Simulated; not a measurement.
ZrW$_{2}$:
```cif
data_W16Zr8
_chemical_formula_sum 'Zr8 W16'
_space_group_name_H-M_alt 'Fd-3m :1'
_space_group_IT_number 227
_space_group_name_Hall 'F 4d 2 3 -1d'
_cell_length_a 7.65416
_cell_length_b 7.65416
_cell_length_c 7.65416
_cell_angle_alpha 90.000
_cell_angle_beta 90.000
_cell_angle_gamma 90.000
loop_
_atom_site_label
_atom_site_type_symbol
_atom_site_symmetry_multiplicity
_atom_site_Wyckoff_symbol
_atom_site_fract_x
_atom_site_fract_y
_atom_site_fract_z
_atom_site_occupancy
Zr1 Zr 8 b 0.50000 0.50000 0.50000 1
W1 W 16 c 0.12500 0.12500 0.12500 1
```
(The calculation used a cell of 6 atoms; values per cell refer to that cell.)

Relaxed with PBE.

### Question
Tabulate the valence density and the electron localisation function along the shortest Zr–W contact (3.17 Å), PBE in a plane-wave PAW code.

### Answer


| distance from Zr (Å) | density (e/Å³) | ELF |
|---|---|---|
| 0.32 | 4.04 | 0.48 |
| 0.48 | 3.91 | 0.76 |
| 0.63 | 2.79 | 0.81 |
| 0.79 | 1.52 | 0.71 |
| 0.95 | 0.71 | 0.41 |
| 1.11 | 0.35 | 0.17 |
| 1.27 | 0.23 | 0.14 |
| 1.43 | 0.20 | 0.22 |
| 1.59 | 0.21 | 0.30 |
| 1.75 | 0.23 | 0.29 |
| 1.90 | 0.28 | 0.21 |
| 2.06 | 0.40 | 0.17 |
| 2.22 | 0.76 | 0.27 |
| 2.38 | 1.72 | 0.52 |
| 2.54 | 3.34 | 0.69 |
| 2.70 | 4.92 | 0.67 |
| 2.86 | 5.27 | 0.40 |

The density is the valence pseudo-density with augmentation charge, so density and ELF within about 1 Å of a nucleus are not all-electron values.

The workflow started from a Materials Project entry (that database holds measured and hypothetical structures alike); the Crystallography Open Database files this formula in space group No. 227, but the cells were not matched. Its standing as an ambient phase is unchecked. The PBE relaxation kept the symmetry of its start; of distortions, only those at the zone centre were tested. The run is not spin-polarised. Scalar-relativistic: spin–orbit coupling is off unless named, which matters more the heavier the elements.

Potentials: the later of the program's two PAW sets.
